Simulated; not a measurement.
YP:
```
YP
1.0
    0.00000     2.84152     2.84152
    2.84152     0.00000     2.84152
    2.84152     2.84152     0.00000
Y P
1 1
Direct
  0.00000   0.00000   0.00000
  0.50000   0.50000   0.50000
```

Relaxed with r²SCAN. Special points in fractions of this cell's reciprocal vectors: Γ (0.000, 0.000, 0.000); X (0.500, 0.000, 0.500); U (0.625, 0.250, 0.625); K (0.375, 0.375, 0.750); L (0.500, 0.500, 0.500); W (0.500, 0.250, 0.750).

Task: List the band energies nearest the Fermi level at these points for DFT-r²SCAN with PAW potentials.

Result: In eV from the Fermi level; about four levels below and three above (degenerate sets whole), none deeper than 8.9 eV; points with the same levels are listed once.

```tsv
k	below	above
Γ	–	0.30 0.30 0.30
X	-2.79 -0.82 -0.82 -0.23	3.52 5.00 5.33 5.33
U	-2.72 -2.63 -1.55	1.68 4.74 5.07
L	-4.37 -2.14 -2.14	4.34 4.51 4.51
W	-2.40 -2.40 -2.39	3.19 3.19 4.37
```

Space group Fm-3m (rock salt). The workflow started from a Materials Project entry (that database holds measured and hypothetical structures alike); the Crystallography Open Database files this formula in space group No. 225, but the cells were not matched. Whether it is the stable phase at ambient conditions was not checked. Symmetry was held in the r²SCAN relaxation; its stability against distortions is not shown here. No spin polarisation was allowed. Scalar-relativistic: spin–orbit coupling is off unless named, which matters more the heavier the elements.

Potentials: the later of the program's two PAW sets.
